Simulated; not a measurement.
A: ScCo (CsCl type), a = 3.072 Å, b = 3.072 Å, c = 3.072 Å, α = 90.00°, β = 90.00°, γ = 90.00°
B: hypothetical Nb (diamond), a = b = c = 5.806 Å, α = β = γ = 90.00°
C: Si (A15 type, all sites Si, space group Pm-3n), a = 4.8663 Å, b = 4.8663 Å, c = 4.8663 Å, α = 90.00°, β = 90.00°, γ = 90.00°
D: TiCo2 (cubic Laves, MgCu2 type), a = b = c = 6.553 Å, α = β = γ = 90.00°

Scan: energy against volume (even scaling of the relaxed cell, symmetry kept). All come from one method, each on a k mesh of its own. All were relaxed with their symmetry unable to fall. Nb is run without spin polarisation. Nb was placed on the diamond prototype; in this space group it isn't among the measured cells at hand, so it is a hypothetical phase, unless it forms under other conditions; the measured ambient cells at hand have space group No. 229. ScCo is run without spin polarisation. Si was placed on the A15 prototype; in this space group it isn't among the measured cells at hand, so whether it has been observed is unchecked; the measured ambient cells at hand have space group No. 227. TiCo2 is run without spin polarisation.

Problem. Order them by bulk modulus (fitted) (highest first) at the level PBEsol (plane waves to 420 eV, PAW, scalar-relativistic).

Solution. D (231 GPa), A (133 GPa), C (91.7 GPa), B (77.3 GPa)

(A scan under strain: stresses follow from slopes of the energy per volume, elastic moduli from its curvatures.)
